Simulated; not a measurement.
GaN (rock salt, space group No. 225), PBE in a plane-wave PAW code. The conduction-band minimum lies at X, with 3 equivalent valleys. Second derivatives d²E/dk² of the lowest band at one valley (eV·Å²), along Cartesian directions:

```csv
direction,d²E/dk²
[100],16.86
[010],44.10
[001],44.10
[110],30.48
[101],30.48
[011],44.07
```

Task: Find the principal effective masses, the density-of-states mass and the conductivity mass.

Result: Off-diagonal terms follow from H_xy = H[110] − (H_xx + H_yy)/2, and m*/mₑ = 7.620 eV·Å² over each eigenvalue: 0.17, 0.17, 0.45. One valley's DOS mass (m₁m₂m₃)^(1/3) = 0.24, conductivity mass 3/(Σ 1/mᵢ) = 0.22 mₑ.

Task: What effective density of states Nc follows at 300 K for parabolic valleys?

Result: Nc = 2.509e19 × 3 × (0.24)^(3/2) ≈ 8.9e18 cm⁻³.

Task: With the computed static dielectric constant 73.6 (mean of the diagonal), estimate a hydrogenic donor's binding energy and radius.

Result: E = 13.606 eV × 0.22/73.6² ≈ 0.55 meV; a = 0.529 Å × ε/m* ≈ 180 Å. Semilocal masses tend to be too small where the gap is.

Task: With ε∞ = 8.55 and ω_LO = 617 cm⁻¹, what Fröhlich coupling constant follows?

Result: α = (1/ε∞ − 1/ε0) √(m* × 13.606 eV/ħω_LO) = 0.65.

Space group Fm-3m (rock salt). This is a known high-pressure phase of the composition, computed here at zero pressure and temperature. The PBE relaxation kept the symmetry of its start; phonons on a q-mesh show no instability. Spin–orbit coupling is left out wherever it is not named.

Potentials: the later of the program's two PAW sets.
